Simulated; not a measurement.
A generated cell, not matched to a known phase here, of Cu$_{2}$Ni: Immm (No. 71), oI6; a = 2.4867 Å, b = 3.5282 Å, c = 7.4769 Å, α = 90.00°, β = 90.00°, γ = 90.00°; Ni 2a (0.000, 0.000, 0.000); Cu 4i (0.000, 0.000, 0.334). Level of theory: PBEsol (plane waves to 420 eV, PAW, scalar-relativistic). Element references, the lowest calculated here: Ni (Fm-3m, ferromagnetic), Cu (Fm-3m).

Total energies (eV/atom, σ → 0; comparable only within this code, potentials and settings):

```tsv
phase	E (eV/atom)
Cu2Ni (Immm)	-6327.486
Ni (Fm-3m)	-5804.974
Cu (Fm-3m)	-6588.774
```

Q: What is the formation energy of this Immm form of Cu2Ni from the elements?

A: E_f = -6327.486 − [2 × (-6588.774) + 1 × (-5804.974)] / 3 = 0.02 eV/atom (0.1 eV per formula unit).

Q: How does this cell stand against the other phases calculated?

A: It lies 0.02 eV/atom above their hull: Cu2Ni → 2 Cu + Ni (Ni Fm-3m, Cu Fm-3m) releases that much. A lower structure of this composition may exist.

Hull of the energies calculated here, no anion corrections, zero temperature, no zero-point energy; an uncalculated phase could lie lower. Values are rounded to 0.01 eV/atom. Not shown to be the ambient phase of their composition (a lower form may be missing, and a cell relaxed within its start's symmetry can be a saddle point): Cu2Ni (Immm). The compounds carry no spin polarisation. A magnetic state may lie lower.
